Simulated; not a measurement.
Unnamed-code input:

Unnamed-code input:
```yaml
crystal:
  lattice:
    - [0.0, 3.171686008, 3.171686008]
    - [3.171686008, 0.0, 3.171686008]
    - [3.171686008, 3.171686008, 0.0]
  atoms:
    - { symbol: Li, position: [0.75, 0.75, 0.75] }
    - { symbol: Li, position: [0.5, 0.5, 0.5] }
    - { symbol: Al, position: [0.25, 0.25, 0.25] }
    - { symbol: Al, position: [0.0, 0.0, 0.0] }
kpoints:
  mp_grid: { grid: [11, 11, 11] }
  band_path:
    path:
      - [[0.0, 0.0, 0.0], [0.5, 0.0, 0.5], [0.625, 0.25, 0.625]]  # Γ-X-U
      - [[0.375, 0.375, 0.75], [0.0, 0.0, 0.0], [0.5, 0.5, 0.5], [0.5, 0.25, 0.75], [0.5, 0.0, 0.5]]  # K-Γ-L-W-X
    npoints: 18
hamiltonian:
  xc: r2scan
  pseudopotentials: { kind: paw }
scf:
  n_extra_bands: 8
  convergence: { dr2_threshold: 0.0000000001 }
  occupations: { method: gaussian, width: 0.1 }
checkpoint: { write: metal.run }
output:
  forces: true
  stress: true
  eigenvalues: true
  cutoff_correction: 700 eV
  dos:
    e_range: [-15.0, 12.0]
    de: 0.05
    nscf_kmesh: { grid: [17, 17, 17] }
    projected: { site_lists: { cell: [Al, Li] } }
```

Output (shortened):

```
Pseudopotentials: kind: paw
Pseudopotential: Li, paw, valence charge 3
Pseudopotential: Al, paw, valence charge 3
Functional definition: r2SCAN
Crystal: 4 atoms, lattice volume = 63.812 Å³
Basis set: ecut = 500 eV, 1639 PW (Γ), exchange–correlation on 144×144×144 points (64 copies of the dense FFT grid, shifted against one another)
Bands: 14, of which v1, the nominal top of the filled ones, is band 6 counted from 1 (5 counted from 0)
Symmetry: 48 space group operations
Space group: Fd-3m (ITA 227), of the structure as read, at distance tolerance 4.0e-5 Å
k-points: 56 of 1331
PAW frozen core: Al, regenerated for the run's functional
Initial wavefunctions: pseudopotential atomic-orbital guess
Eigensolver: davidson
Functional: x = r2scan, c = r2scan; τ floored in thin density (d = 2e-4 eV/Å³)
SCF iter   1: F=—  HF=-1491.817469 eV  |F-HF|=—  |Δ(HF+E_count)|=         —  Δρ=2.53e-3  dr2=2.35e-3  dr2_τ=9.64e-3  ethr=1.77e-3  ⟨swp⟩=5.2  Hψ=4834  notcnv=0  defer=1
all-band conjugate gradients solve this SCF's bands
preconditioner: auto → Kerker (q_TF=auto, 2.065 Å⁻¹)
SCF iter   2: F=—  HF=-1491.862621 eV  |F-HF|=—  |Δ(HF+E_count)|=   4.52e-2  Δρ=1.81e-3  dr2=2.26e-3  dr2_τ=1.56e-5  ethr=1.96e-5  ⟨swp⟩=2.0  Hψ=1894  notcnv=0  defer=122
SCF iter   3: F=—  HF=-1491.865731 eV  |F-HF|=—  |Δ(HF+E_count)|=   3.11e-3  Δρ=6.61e-4  dr2=5.30e-4  dr2_τ=4.98e-6  ethr=1.88e-5  ⟨swp⟩=2.0  Hψ=888  notcnv=0  defer=122
SCF iter   4: F=—  HF=-1491.865976 eV  |F-HF|=—  |Δ(HF+E_count)|=   2.45e-4  Δρ=1.59e-4  dr2=2.91e-5  dr2_τ=2.68e-7  ethr=4.42e-6  ⟨swp⟩=2.0  Hψ=886  notcnv=0  defer=122
SCF iter   5: F=—  HF=-1491.866011 eV  |F-HF|=—  |Δ(HF+E_count)|=   3.49e-5  Δρ=4.52e-5  dr2=1.90e-6  dr2_τ=2.59e-8  ethr=2.42e-7  ⟨swp⟩=2.0  Hψ=890  notcnv=0  defer=122
SCF iter   6: F=—  HF=-1491.866015 eV  |F-HF|=—  |Δ(HF+E_count)|=   4.70e-6  Δρ=6.56e-6  dr2=1.90e-8  dr2_τ=3.45e-10  ethr=1.58e-8  ⟨swp⟩=2.1  Hψ=916  notcnv=0  defer=122
SCF iter   7: F=—  HF=-1491.866015 eV  |F-HF|=—  |Δ(HF+E_count)|=   7.05e-8  Δρ=1.39e-6  dr2=1.22e-9  dr2_τ=8.86e-12  ethr=1.58e-10  ⟨swp⟩=2.2  Hψ=957  notcnv=0  defer=122
SCF iter   8: F=—  HF=-1491.866015 eV  |F-HF|=—  |Δ(HF+E_count)|=   6.11e-9  Δρ=2.97e-7  dr2=1.08e-10  dr2_τ=6.82e-13  ethr=1.02e-11  ⟨swp⟩=2.0  Hψ=894  notcnv=0  defer=122
SCF iter   9: F=-1491.866015 eV  HF=-1491.866015 eV  |F-HF|=4.55e-13  |Δ(HF+E_count)|=  1.30e-10  Δρ=6.78e-8  dr2=5.97e-12  dr2_τ=2.21e-14  ethr=1.00e-12  ⟨swp⟩=8.1  Hψ=3786  notcnv=0
SCF 1 converged in 9 iterations: F = -1491.866015 eV  dr2 = 5.97e-12
NSCF: frozen V_eff on 110 k-points
NSCF: frozen V_eff on 165 k-points
SCF converged after 9 iterations
Free energy (F): -1491.866015 eV
Harris-Foulkes:  -1491.866015 eV  (|F-HF|=4.55e-13)
Internal energy: -1491.861886 eV  (E = F + TS)
E sigma→0 (E₀):  -1491.863950 eV
Entropy (-TS):   -0.004130 eV (-1.032 meV/atom)
Estimated correction to a cutoff of 700 eV: -0.001043 eV
Fermi energy:    5.571173 eV
--- Per-component energies (eV) ---
  E_band       = -161.925799
  E_kinetic    = 88.760353
  E_local      = -227.205993  (includes V_loc(G=0)·N_el)
  E_nonlocal   = -46.626224
  E_hartree    = 74.131463
  E_xc         = -93.154694
  E_vxc        = -90.034753  (∫ρ·V_xc dr)
  E_paw        = -990.244284  (= ΣΔE_a)
  E_vpaw       = -39.024329  (= ΣTr[D̂ρ^β])
  E_aug_tail   = -0.000188  (compensation charges beyond the density's cutoff)
  E_vtau       = 3.942400  (kinetic-family band-sum trace: ∫τ·v_τ [+ j·A + Jᵃ·Aᵃ] dr)
  E_ewald      = -297.402102
  E_core_change = -0.120216  (= ΣΔE_core)
  E_smearing   = -0.004130  (= −TS)
  E_closure    = 0.000000  (closes the sum)
  Σ components = -1491.866015   (vs F -1491.866015, Δ=0.00e0)
  [band-id]    e_kinetic+e_local+e_nonlocal+2·e_hartree+e_vxc+e_vpaw+e_augmentation_tail+e_vtau = -161.925808   (vs E_band -161.925799, Δ=-8.84e-6)
--- Forces (eV/Å), atoms counted from 1 ---
  atom   1  Li     0.00000000     0.00000000     0.00000000
  atom   2  Li     0.00000000     0.00000000     0.00000000
  atom   3  Al     0.00000000     0.00000000     0.00000000
  atom   4  Al     0.00000000     0.00000000     0.00000000
  max |Σ_I F_I| component: 1.91e-17 eV/Å
--- Stress (GPa, compression-positive) ---
       -0.005960       0.000000       0.000000
        0.000000      -0.005960       0.000000
        0.000000       0.000000      -0.005960
  P = ⅓ Tr σ = -0.0060 GPa (-0.060 kbar)
  The stress holds the Pulay correction. Without it, at fixed plane waves, as pw.x and ABINIT print it: P = -0.0117 GPa
  The stress includes an estimate of the error left by incomplete SCF convergence (largest component  0.0000 GPa …
--- Band table (eV; the first three rows and the last of 56) ---
  k-point 0: bands = ["-43.0746", "-43.0360", "-3.9425", "5.8920", "5.8920", "5.8920", "6.3812", "6.3812", "6.3812", "8.7915", "10.3442", "10.3442", "10.3442", "10.7998"]
  k-point 1: bands = ["-43.0740", "-43.0365", "-3.8624", "4.6839", "5.5213", "5.5213", "6.8543", "6.8543", "7.0368", "9.3132", "9.4170", "9.4170", "10.4670", "11.9926"]
  k-point 2: bands = ["-43.0723", "-43.0382", "-3.6250", "3.2291", "5.1227", "5.1227", "7.0990", "7.2987", "7.2987", "8.8752", "8.8752", "10.5470", "10.8070", "13.1383"]
  k-point 55: bands = ["-43.0569", "-43.0533", "-0.9012", "-0.2932", "1.6790", "2.2011", "7.3394", "8.3921", "8.9957", "9.1431", "12.7919", "13.2669", "14.7039", "14.9396"]
  band table: 14 of 14 bands, residual norms ≤ 1.0e-3 eV
```

Cost: very roughly 13 core-seconds on shared cores.

The workflow started from a Materials Project entry (that database holds measured and hypothetical structures alike); the Crystallography Open Database copy checked does not list it. The cell is the ordered B32 (NaTl-type) structure of LiAl; with Li and Al taken as one species it is body-centred cubic (Im-3m). Whether it is the stable phase at ambient conditions was not checked. The cell was relaxed with r²SCAN under the symmetry of its start; its stability against distortions is not shown here.

Potentials: the later of the program's two PAW sets.

The unnamed code is a plane-wave DFT program.
